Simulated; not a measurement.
ZnO (rock salt, Fm-3m) at seven volumes, DFT-PBEsol with PAW potentials, scaled uniformly. One row is withheld.

```json
[
 {"V (Å³/atom)": "8.824", "P (GPa)": "?", "gap on the k-mesh (eV)": "?"},
 {"V (Å³/atom)": "9.115", "P (GPa)": "13.32", "gap on the k-mesh (eV)": "1.20"},
 {"V (Å³/atom)": "9.406", "P (GPa)": "6.11", "gap on the k-mesh (eV)": "1.05"},
 {"V (Å³/atom)": "9.697", "P (GPa)": "0.01", "gap on the k-mesh (eV)": "0.90"},
 {"V (Å³/atom)": "9.988", "P (GPa)": "-5.17", "gap on the k-mesh (eV)": "0.76"},
 {"V (Å³/atom)": "10.279", "P (GPa)": "-9.56", "gap on the k-mesh (eV)": "0.64"},
 {"V (Å³/atom)": "10.570", "P (GPa)": "-13.27", "gap on the k-mesh (eV)": "0.52"}
]
```

Fit the shown pressures and predict the withheld one.

P = (3/2)B₀(x^(7/2) − x^(5/2))[1 + (3/4)(B′ − 4)(x − 1)] with x = (V₀/V)^(2/3). Least squares on the six rows gives V₀ = 9.697 Å³/atom, B₀ = 187 GPa, B′ = 4.51. At V = 8.824, x = 1.0649 and P = 21.84 GPa. The run itself gave 21.83 GPa.

Do the same for the gap.

A parabola in y = ln(V/V₀) gives E_g = 0.90 + (-4.7)y + (3)y² eV; at y = -0.0943 that is 1.37 eV. The run gave 1.37 eV.

This is a known high-pressure phase of the composition, relaxed here at zero pressure and then scaled, without thermal motion. Symmetry was held in the PBEsol relaxation; phonons on a q-mesh at the relaxed volume show no instability.

Potentials: the later of the program's two PAW sets.
